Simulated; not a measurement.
W₂CTe₂:
```
CELL_PARAMETERS angstrom
      3.25081     0.00000     0.00000
     -1.62541     2.81529     0.00000
      0.00000     0.00000    39.00000
ATOMIC_POSITIONS crystal
  Te 0.00000 0.00000 0.41825
  W  0.66667 0.33333 0.47004
  C  0.00000 0.00000 0.50000
  W  0.33333 0.66667 0.52996
  Te 0.00000 0.00000 0.58175
```
The layer is periodic in x and y and isolated along z.

Relaxed with r²SCAN+D4. Special points in fractions of this cell's reciprocal vectors: Γ (0.000, 0.000, 0.000); M (0.500, 0.000, 0.000); K (0.333, 0.333, 0.000).

### Question
List the band energies nearest the Fermi level at these points for r²SCAN+D4 (plane waves, PAW).

### Answer
In eV from the Fermi level; about four levels below and three above (degenerate sets whole), none deeper than 8.9 eV; points with the same levels are listed once.

| k | below | above |
|---|---|---|
| Γ | -0.63 -0.63 -0.53 -0.53 | 2.13 2.71 3.16 3.16 |
| M | -3.29 -3.21 -1.98 -1.27 | 0.70 0.98 1.03 |
| K | -4.15 -2.89 -1.68 -1.68 | 0.74 0.74 1.95 |

Space group P-3m1 (M2XT2 MXene (hcp sites)-type). The layer was typed in or built on a layer type; whether it exists free-standing was not checked. The cell was relaxed with r²SCAN+D4 under the symmetry of its start; whether a distortion lowers the energy is not shown. The run is not spin-polarised. Spin–orbit coupling is left out wherever it is not named.

Potentials: the later of the program's two PAW sets.
